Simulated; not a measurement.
Structure optimisation: antimony, beta-Sn type

Theory: DFT, PBE, plane waves (420 eV) with PAW, scalar-relativistic.

k-point mesh 11×11×8, Fermi-Dirac smearing 0.1 eV, no spin polarisation. Cell and atoms relax.

Starting structure:

```yaml
crystal:
  lattice:
    - [-2.9676986405, 2.9676986405, 1.6203634577]
    - [2.9676986405, -2.9676986405, 1.6203634577]
    - [2.9676986405, 2.9676986405, -1.6203634577]
  atoms:
    - { symbol: Sb, position: [0.0, 0.0, 0.0] }
    - { symbol: Sb, position: [0.75, 0.25, 0.5] }
hamiltonian:
  xc: pbe
  pseudopotentials:
    kind: paw
    paw:
      Sb: "pseudopotentials/Sb.paw"
basis:
  ecutwfc: 420
  fft_grid_basis: typed
kpoints:
  mp_grid: { grid: [11, 11, 8], shift: [0, 0, 0] }
magnetization:
  spin_polarized: false
scf:
  occupations: { method: fermi_dirac, width: 0.1 }
relax:
  max_steps: 60
  f_tol: 0.01
  cell: {}
```

Question: The pressure at the start is 2.1 GPa. By how much does the volume change?

Answer: From 28.54 to 29.50 Å³ per atom, 3.4 %. The final cell has a = 6.056 Å, c = 3.218 Å (c/a = 0.531).

Question: How much energy does the relaxation gain?

Answer: 9.7 meV per atom.

The k-point mesh keeps fewer symmetry operations than the starting structure has, so the cell can leave it.

Run time: the PBE relaxation behind this (2 atoms in its input) needed 1.9 min of wall time on one thread (processor not recorded). The program was a development build.
